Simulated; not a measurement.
A starting guess for GeRh:

```
CELL_PARAMETERS angstrom
      3.04800     0.00000     0.00000
      0.00000     3.04800     0.00000
      0.00000     0.00000     3.04800
ATOMIC_POSITIONS crystal
  Rh 0.00000 0.00000 0.00000
  Ge 0.50000 0.50000 0.50000
```

Question: What pressure does DFT-PBE with PAW potentials find here?

Answer: 5.3 GPa.

Question: Cell and atoms are relaxed under the start's symmetry. What changes?

Answer: The volume grows by 2.8 % and the energy changes by -6 meV/atom; space group Pm-3m. Structure at the end of this first relaxation, on a coarse k-mesh:
```
CELL_PARAMETERS angstrom
      3.07606     0.00000     0.00000
      0.00000     3.07606     0.00000
      0.00000     0.00000     3.07606
ATOMIC_POSITIONS crystal
  Rh 0.00000 0.00000 0.00000
  Ge 0.50000 0.50000 0.50000
```

A made-up cell: these elements were put on the sites of a structure type; neither database checked (COD, Materials Project) lists it. COD files the formula under space group No. 62, so this cell is another polymorph or a model. Its standing as an ambient phase is unchecked. The PBE relaxation kept the symmetry of its start; whether a distortion lowers the energy is not shown. The run is not spin-polarised.

Potentials: the later of the program's two PAW sets.
